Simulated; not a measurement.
# Is this Al2Rh stable against decomposition?

Computed with DFT PBE, scalar-relativistic, plane waves, PAW. All cells share a 420 eV cutoff and Γ-centred k meshes spaced at most about 0.3 Å⁻¹ (about 0.25 or finer for metals, 2π included). No spin polarisation.

Formation energies are uncorrected and refer to the elements' standard structures at the same level.

These are static total energies at zero pressure.

The competitors are the elements and 4 reference phases of this chemical system (from databases or known types: Al5Rh2, Al9Rh2, AlRh, AlRh3), relaxed at the same level; other known phases may be missing.

The candidate was reached from: Tm2In type (P6_3/mmc).

```xyz
6
Lattice="4.3317 0.0000 0.0000 -2.1659 3.7514 0.0000 0.0000 0.0000 5.3436" Properties=species:S:1:pos:R:3 pbc="T T T"
Al    0.0000    2.5009    4.0077
Al    2.1659    1.2505    1.3359
Al    0.0000    0.0000    0.0000
Al    0.0000    0.0000    2.6718
Rh    0.0000    2.5009    1.3359
Rh    2.1659    1.2505    4.0077
```

Question: Into what would it decompose?

Answer: Its formation energy is -0.619 eV/atom. The lowest competing mixture at this composition is this:

| phase | space group | source | share of atoms | ΔE_f (eV/atom) |
| --- | --- | --- | --- | --- |
| AlRh | Pm-3m (No. 221) | Materials Project | 0.2222 | -1.076 |
| Al5Rh2 | P6_3/mmc (No. 194) | Materials Project | 0.7778 | -0.733 |

The mixture lies at -0.809 eV/atom, and the candidate lies 190 meV/atom above it. The candidate matches no cell in the subsets of the Crystallography Open Database and the Materials Project at hand. It is metastable at best. Whether it is a true minimum wasn't tested by phonons. It has the Ni2In type.
